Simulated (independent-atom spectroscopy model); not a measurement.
Ion backscattering of Li₄CrP₂O₈

Material: Li₄CrP₂O₈, density 2.817 g/cm³ (from a DFT-relaxed cell). Simulated ion backscattering from a thin film (Rutherford cross sections with L'Ecuyer screening, mean atomic weights, no energy loss or resonances); ideal resolution, and atoms about as light as the ion give no peak.

Conditions: 1.5 MeV ⁴He ions, scattering angle 165°.

```
energy (keV)  assignment  relative intensity  kinematic factor  cross section (b/sr)
         112          Li                 2.9            0.0750               0.00977
         549           O                79.6            0.3659                 0.134
         900           P                76.7            0.5999                 0.518
        1108          Cr               100.0            0.7384                  1.35
```

Q: How do the shares of the listed intensity compare with the atomic fractions?

A: Cr: 38.6 % of the intensity, 6.7 % of the atoms; O: 30.7 % of the intensity, 53.3 % of the atoms; P: 29.6 % of the intensity, 13.3 % of the atoms; Li: 1.1 % of the intensity, 26.7 % of the atoms. The Rutherford cross section grows roughly as Z².
